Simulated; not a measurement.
A starting guess for Ce:

```
CELL_PARAMETERS angstrom
      0.00000     2.58000     2.58000
      2.58000     0.00000     2.58000
      2.58000     2.58000     0.00000
ATOMIC_POSITIONS crystal
  Ce 0.00000 0.00000 0.00000
```
Starting moments (μB, in the order of the atoms Ce): 1.0.

Problem. What pressure does plane-wave PAW r²SCAN+D4 find here?

Solution. -1.8 GPa.

Problem. Cell and atoms are relaxed under the start's symmetry. What changes?

Solution. The volume shrinks by 27.0 % and the energy changes by -160 meV/atom; space group Fm-3m. Structure at the end of this first relaxation, on a coarse k-mesh:
```
CELL_PARAMETERS angstrom
      0.00000     2.32263     2.32263
      2.32263     0.00000     2.32263
      2.32263     2.32263     0.00000
ATOMIC_POSITIONS crystal
  Ce 0.00000 0.00000 0.00000
```

The cell was relaxed with r²SCAN+D4 under the symmetry of its start. The workflow began spin-polarised and lost its moments. The 4f shell is in the valence. No Hubbard U is applied. The pairwise dispersion correction was not fitted to metals. Scalar-relativistic: spin–orbit coupling is off unless named, which matters more the heavier the elements.

Potentials: the earlier of the program's two PAW sets. The files were generated under PBE; for other functionals the program regenerates the frozen cores, and for LDA and PBEsol the local potential too.
